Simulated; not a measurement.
Convex hull of Ba–Ca

These are results of DFT PBE, scalar-relativistic, plane waves, PAW, not measurements. Settings: cutoff 420 eV, Γ-centred meshes spaced at most about 0.3 Å⁻¹, and about 0.25 Å⁻¹ or finer for metals (2π included), Gaussian smearing. No spin polarisation.

Energies over the elements count from the elements' standard structures at the same level, with no fitted energy shifts.

Temperature and zero-point effects are left out. For metals, differences of a few meV/atom aren't resolved.

Database cells and invented structures were relaxed alike (other known phases may be missing); the table has the lowest at each composition. The lowest database cell of Ba (-0.001) lies slightly below the reference, and the hull starts from that value.

| phase | lowest structure | reached from | V (Å³/atom) | ΔE_f (eV/atom) | above hull (eV/atom) | gap on mesh (eV) |
| --- | --- | --- | --- | --- | --- | --- |
| Ba3Ca | Fm-3m (No. 225) | BiF3 (D0_3) type (Fm-3m) | 57.2 | 0.028 | 0.029 | 0.00 |
| Ba2Ca | I4/mmm (No. 139) | CaC2 type (I4/mmm) | 56.1 | 0.028 | 0.029 | 0.00 |
| BaCa | Pm-3m (No. 221) | a known structure type | 52.7 | 0.032 | 0.033 | 0.00 |
| BaCa2 | I4/mmm (No. 139) | MoSi2 (C11b) type (I4/mmm) | 48.9 | 0.033 | 0.033 | 0.00 |
| BaCa3 | Fm-3m (No. 225) | BiF3 (D0_3) type (Fm-3m) | 46.5 | 0.025 | 0.025 | 0.00 |

No compound lies below the elements; the nearest is BaCa3 at 0.025 eV/atom.

BaCa3 in this cell would release 25 meV/atom by parting into 25.0 % Ba + 75.0 % Ca (shares of atoms). Ba3Ca in this cell would release 29 meV/atom by parting into 75.0 % Ba + 25.0 % Ca (shares of atoms). Ba2Ca in this cell would release 29 meV/atom by parting into 66.7 % Ba + 33.3 % Ca (shares of atoms). Some structure types and database cells were kept out of the candidates from the start, so a known form may be missing.
